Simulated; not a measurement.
ZnSnO₃ (LiNbO3 type, space group R3c)

```
ZnSnO3
1.0
    2.67093     1.54206     4.73637
   -2.67093     1.54206     4.73637
    0.00000    -3.08412     4.73637
Zn Sn O
2 2 6
Direct
  0.29384   0.29384   0.29384
  0.79384   0.79384   0.79384
  0.01219   0.01219   0.01219
  0.51219   0.51219   0.51219
  0.72364   0.11706   0.40357
  0.40357   0.72364   0.11706
  0.11706   0.40357   0.72364
  0.90357   0.61706   0.22364
  0.22364   0.90357   0.61706
  0.61706   0.22364   0.90357
```

The slice is a (1 -1 0 2) plane (indices of the conventional cell) through the point (0.404, 0.724, 0.117) (fractional), spanned by u = [1 0 -1] and v = [010] in vectors of this cell: u (5.34 Å) and v (5.65 Å, at 90° to u). It covers one period; positions are fractions (u, v).

Calculation: PBE (plane waves to 420 eV, PAW, scalar-relativistic). k mesh 8×8×8. Near the nuclei the fields are pseudised (PAW); where an atom keeps semicore shells as valence, they peak there. The PAW data are the program's earlier set. ZnSnO3 was placed on the LiNbO3 prototype; in this space group it isn't among the measured cells at hand, so whether it has been observed is unchecked. ZnSnO3 was relaxed with its symmetry unable to fall.

Three fields on this plane, each scaled to ten steps between its own extremes (0 low, 9 high; the total valence density on a logarithmic scale, the potential cut 8 eV below its top; x marks points blanked near nuclei; v = 0 in the bottom row):

Map A
```
|xxxxx866778887654321111357xxxx|
|xxxxx755556655443322111357xxxx|
|xxxx86433334443333221112468xxx|
|xxx8643212222333333221223568xx|
|887643210001122333322222345678|
|665432100000112233322233445566|
|543221000000011222223344566665|
|543221111000001122233456788876|
|643333333211000111234568xxxxx7|
|75445555543210001123468xxxxxxx|
|8666778876542100012357xxxxxxxx|
|87789xxxx8753210012357xxxxxxxx|
|9889xxxxxx975310012357xxxxxxxx|
|889xxxxxxxx85321012357xxxxxxxx|
|889xxxxxxxx864210123468xxxxxxx|
|78xxxxxxxxx9642101224578xxxxx8|
|679xxxxxxxx8642111223456788876|
|568xxxxxxxx8532111233445566555|
|4579xxxxxx97532112233334444333|
|24579xxxx975432122233333222212|
|124567888765432222333322111000|
|012345666655433222333221100000|
|011234455666554333222211000000|
|112223456788765433222110000011|
|333334568xxxxx7643221100011223|
|55544568xxxxxxx753211000123445|
|8776667xxxxxxxx864211001234677|
|xxx8778xxxxxxxx8642100013468xx|
|xxxx888xxxxxxxx864210012468xxx|
|xxxxx88xxxxxxxx86421001357xxxx|
|xxxxx888xxxxxxx75321001357xxxx|
|xxxxx8778xxxxx764321011358xxxx|
```

Map B
```
|xxxxx100000000000000000013xxxx|
|xxxxx100000000000000000013xxxx|
|xxxx21000000000000000000126xxx|
|xxx3100000000000000000000136xx|
|653100000000000000000000001246|
|211000000000000000000000000011|
|000000000000000000000000000000|
|000000000000000000000000000000|
|000011111000000000000000xxxxx0|
|00012333210000000000000xxxxxxx|
|0013467642100000000000xxxxxxxx|
|00259xxxx5210000000000xxxxxxxx|
|0039xxxxxx310000000000xxxxxxxx|
|004xxxxxxxx21000000000xxxxxxxx|
|014xxxxxxxx310000000000xxxxxxx|
|01xxxxxxxxx4200000000000xxxxx0|
|013xxxxxxxx5200000000000000000|
|002xxxxxxxx5200000000000000000|
|0014xxxxxx83100000000000000000|
|00125xxxx842000000000000000000|
|000124565321000000000000000000|
|000011221100000000000000000000|
|000000000000000000000000000000|
|000000000000000000000000000000|
|111000001xxxxx0000000000000011|
|33211000xxxxxxx000000000000122|
|7753200xxxxxxxx000000000001235|
|xxx7310xxxxxxxx0000000000013xx|
|xxxx510xxxxxxxx000000000012xxx|
|xxxxx20xxxxxxxx00000000001xxxx|
|xxxxx200xxxxxxx00000000012xxxx|
|xxxxx2000xxxxx000000000013xxxx|
```

Map C
```
|xxxxx552000000045788888886xxxx|
|xxxxx665310002457888888887xxxx|
|xxxx78765544556788999988876xxx|
|xxx8898876666788999998887766xx|
|788999988877889999999877666667|
|789999999888899999998765544556|
|678999999999999999987654200135|
|467899999999999999986520000001|
|056899999999999999875300xxxxx0|
|03578889999999999876400xxxxxxx|
|0056777878899998887530xxxxxxxx|
|00455xxxx6788888876510xxxxxxxx|
|0033xxxxxx678888876510xxxxxxxx|
|003xxxxxxxx67888876520xxxxxxxx|
|022xxxxxxxx578888775400xxxxxxx|
|04xxxxxxxxx5788888765200xxxxx0|
|454xxxxxxxx5788888876520000000|
|666xxxxxxxx6788888887653100024|
|7875xxxxxx57888899998765544456|
|89987xxxx667788899999887766677|
|999988776666677889999998887888|
|999998765554556789999999988889|
|999998654200134678999999999999|
|999986530000000467899999999999|
|999875300xxxxx0056899999999999|
|88886400xxxxxxx035789999999999|
|8777530xxxxxxxx005688888999888|
|xxx5420xxxxxxxx0046788888887xx|
|xxxx410xxxxxxxx004678888886xxx|
|xxxxx20xxxxxxxx00467888887xxxx|
|xxxxx300xxxxxxx02567888876xxxx|
|xxxxx4200xxxxx004678888876xxxx|
```

Assign the maps to these fields: density of the highest valence band (whole band, smooth part); valence electron density; electrostatic potential energy of an electron, from the cell's mean.

A is the valence electron density; B is the density of the highest valence band (whole band, smooth part); C is the electrostatic potential energy of an electron, from the cell's mean.
